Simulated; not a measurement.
The relaxed structure here is a generated cell of GaP: the first start was made by placing the elements on the sites of a structure type, and the end was not matched to a known phase here, so it may be hypothetical. Known forms of GaP include space group No. 216.

One stationary structure of GaP. Method: PBEsol (plane waves to 420 eV, PAW, scalar-relativistic).

```cif
data_GaP
_chemical_formula_sum 'Ga1 P1'
_space_group_name_H-M_alt 'P 1'
_space_group_IT_number 1
_cell_length_a 3.59829
_cell_length_b 3.59829
_cell_length_c 3.59829
_cell_angle_alpha 60.000
_cell_angle_beta 60.000
_cell_angle_gamma 60.000
loop_
_space_group_symop_operation_xyz
  'x, y, z'
loop_
_atom_site_label
_atom_site_type_symbol
_atom_site_fract_x
_atom_site_fract_y
_atom_site_fract_z
_atom_site_occupancy
Ga1 Ga 0.00000 0.00000 0.00000 1
P1 P 0.50000 0.50000 0.50000 1
```

### Question
Determine the symmetry and give the standard cell with its independent sites.

### Answer
Space group Fm-3m (No. 225); a = 5.0887 Å, b = 5.0887 Å, c = 5.0887 Å, α = 90.00°, β = 90.00°, γ = 90.00°

```json
[
 {"atom": "Ga", "site": "4a", "symmetry": "m-3m", "x": "0.0000", "y": "0.0000", "z": "0.0000"},
 {"atom": "P", "site": "4b", "symmetry": "m-3m", "x": "0.5000", "y": "0.5000", "z": "0.5000"}
]
```

This is the rock salt type.

### Question
Give the shortest distances between elements (the closest pairs, up to four, under 3.6 Å).

### Answer
Ga–P 2.54 Å; Ga–Ga 3.60 Å; P–P 3.60 Å.

```yaml
volume_per_atom: 16.47 Å³
density: 5.08 g/cm³
band_gap: zero (metallic)
Density of states at the Fermi level: about 0.52 states/eV/atom (0.05 eV Fermi–Dirac broadening, 16×16×16 k-mesh)
```

No spin polarisation in the result.

The run could not lose the symmetry of its start: the end is stationary, and may be a saddle point rather than a minimum.
